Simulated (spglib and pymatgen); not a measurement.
MoSeS: trigonal, a = 3.2502 Å, b = 3.2502 Å, c = 35.5954 Å, α = 90.00°, β = 90.00°, γ = 120.00°.

Compute d for (1 -2 1) and (-2 3 2) and their interplanar angle.

d(1 -2 1) = 1.623 Å, d(-2 3 2) = 1.062 Å, angle between normals 167.6°; both lie in the zone [-7 -4 -1].

Give the spacings of the planes (313) and (3 -2 1) and the angle between them.

d(313) = 0.779 Å, d(3 -2 1) = 1.063 Å, angle between normals 54.8°; both lie in the zone [7 6 -9].

Give the spacings of the planes (-1 1 2) and (3 -1 -1) and the angle between them.

d(-1 1 2) = 2.780 Å, d(3 -1 -1) = 1.063 Å, angle between normals 138.7°; both lie in the zone [1 5 -2].

The structure is the DFT-relaxed one (GGA, GGA+U or r2SCAN) of Materials Project entry mp-1027580. (spglib and pymatgen; tolerance 0.01 Å.)
